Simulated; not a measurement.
Energy landscape near a K$_{3}$Ga structure

Level of theory: DFT PBEsol, scalar-relativistic, plane waves, PAW.

Plane waves to 420 eV, a k mesh through Γ of 10×10×10 on the computed 4-atom cell and Gaussian smearing (0.10 eV); no spin polarisation.

Reference cell:

```yaml
crystal:
  lattice:
    - [-2.88398, 2.88398, 5.64969]
    - [2.88398, -2.88398, 5.64969]
    - [2.88398, 2.88398, -5.64969]
  atoms:
    - { symbol: K, position: [0.75000, 0.25000, 0.50000] }
    - { symbol: K, position: [0.25000, 0.75000, 0.50000] }
    - { symbol: K, position: [0.50000, 0.50000, 0.00000] }
    - { symbol: Ga, position: [0.00000, 0.00000, 0.00000] }
```

Each variant moves atoms of this cell by the vectors given, if any (Å), and then applies a symmetric strain (tensor components, Cartesian axes). The reference cell isn't relaxed at this level. Energies are per atom at zero smearing, counted from the lowest variant. Pressure is positive in compression.

1. strain (xx yy zz yz xz xy, %) 5.35 5.35 -0.65 0.00 0.00 0.00
2. strain (xx yy zz yz xz xy, %) 5.51 5.51 2.51 0.00 0.00 0.00
3. strain (xx yy zz yz xz xy, %) 1.68 1.68 -1.32 0.00 0.00 0.00
4. strain (xx yy zz yz xz xy, %) 2.25 2.25 -3.75 0.00 0.00 0.00
5. strain (xx yy zz yz xz xy, %) -4.13 -4.13 -2.63 0.00 0.00 0.00

| variant | ΔE (meV/atom) | P (GPa) | space group |
| --- | --- | --- | --- |
| 1 | 23.5 | -0.82 | I4/mmm |
| 2 | 32.9 | -0.92 | I4/mmm |
| 3 | 6.5 | -0.52 | I4/mmm |
| 4 | 5.1 | -0.45 | I4/mmm |
| 5 | 0.0 | 0.29 | I4/mmm |

Cost: 5 timed runs behind this (PBEsol single point; inputs of 4 atoms) needed 20 to 30 s of wall time each (median 27 s), on one thread (processor not recorded). The program was a development build.
